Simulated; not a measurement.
A distorted cell of Ti$_{3}$AlC (anti-perovskite):

```
Ti3AlC
1.0
    8.21147     0.00000     0.00000
    4.10574     4.10574     0.00000
    0.00000     0.00000     4.10574
Ti Al C
6 2 2
Cartesian
 10.23649   2.05287   0.00000
  6.18646   2.05287   0.00000
  8.21147   2.05287   2.05287
  4.10574   2.05287   2.05287
  2.05287   0.00000   2.05287
  6.15860   0.00000   2.05287
  0.00000   0.08333   0.00000
  4.10574  -0.08333   0.00000
 10.27442   2.05287   2.05287
  6.14853   2.05287   2.05287
```

The numbers are results of LDA (plane waves to 420 eV, PAW, scalar-relativistic), not measurements. k mesh 11×11×11 (Γ-centred), Fermi-Dirac smearing 0.05 eV. Compression counts positive. With partly filled bands, energies and forces of such displacements shift with the k mesh and the smearing. This structure of Ti3AlC comes from the Materials Project and wasn't matched to a measured cell, so whether it has been observed is unchecked. Ti3AlC is run without spin polarisation. Ti3AlC was relaxed with its symmetry unable to fall.

**Question.** What forces act on the atoms (eV/Å, Cartesian)?

**Answer.** 
```
atom      Fx      Fy     Fz
----  ------  ------  -----
Ti1    0.403   0.000  0.000
Ti2   -0.403   0.000  0.000
Ti3    0.000   0.000  0.000
Ti4    0.000   0.000  0.000
Ti5    0.000   0.000  0.000
Ti6    0.000   0.000  0.000
Al7    0.000  -0.674  0.000
Al8    0.000   0.674  0.000
C9    -0.037   0.000  0.000
C10    0.037   0.000  0.000
```

(A displaced cell: forces are minus the slopes of the energy, force constants its curvatures, and phonons follow from these.)
